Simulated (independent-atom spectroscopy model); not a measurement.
**X-ray reflectivity of HfN / Be / SiC**

Model calculation of the specular X-ray reflectivity by Parratt recursion with Névot-Croce roughness and Henke factors; no beam divergence or background; θ is the grazing angle of incidence, not 2θ. Photon energy 8047.8 eV; layers from the top.

```
layer  density (g/cm³)  thickness (nm)  roughness of its top (nm)
  HfN            12.24            33.6                       0.56
   Be             1.66            10.1                       0.69
  SiC             3.21       substrate                       0.98
```

(θ (°), log₁₀ R): (0.070, -0.01), (0.090, -0.01), (0.110, -0.02), (0.130, -0.02), (0.150, -0.02), (0.170, -0.03), (0.190, -0.03), (0.210, -0.04), (0.230, -0.04), (0.250, -0.04), (0.270, -0.05), (0.290, -0.06), (0.310, -0.06), (0.330, -0.07), (0.350, -0.08), (0.370, -0.10), (0.390, -0.12), (0.410, -0.16), (0.430, -0.23), (0.450, -0.45), (0.470, -0.64), (0.490, -0.75), (0.510, -1.17), (0.530, -1.13), (0.550, -1.03), (0.570, -1.26), (0.590, -1.83), (0.610, -1.61), (0.630, -1.35), (0.650, -1.44), (0.670, -1.91), (0.690, -2.41), (0.710, -1.86), (0.730, -1.67), (0.750, -1.79), (0.770, -2.23), (0.790, -2.75), (0.810, -2.32), (0.830, -2.07), (0.850, -2.07), (0.870, -2.29), (0.890, -2.74), (0.910, -2.99), (0.930, -2.60), (0.950, -2.37), (0.970, -2.37), (0.990, -2.60), (1.010, -3.15), (1.030, -3.38), (1.050, -2.81), (1.070, -2.59), (1.090, -2.63), (1.110, -2.92), (1.130, -3.58), (1.150, -3.56), (1.170, -3.05), (1.190, -2.88), (1.210, -2.94), (1.230, -3.22), (1.250, -3.74)

The reflectivity stays below one half from 0.45° on. Away from its ends the grid shows 7 minima deeper than 0.02 in log₁₀ R, and log₁₀ R is -3.7 at 1.25°.
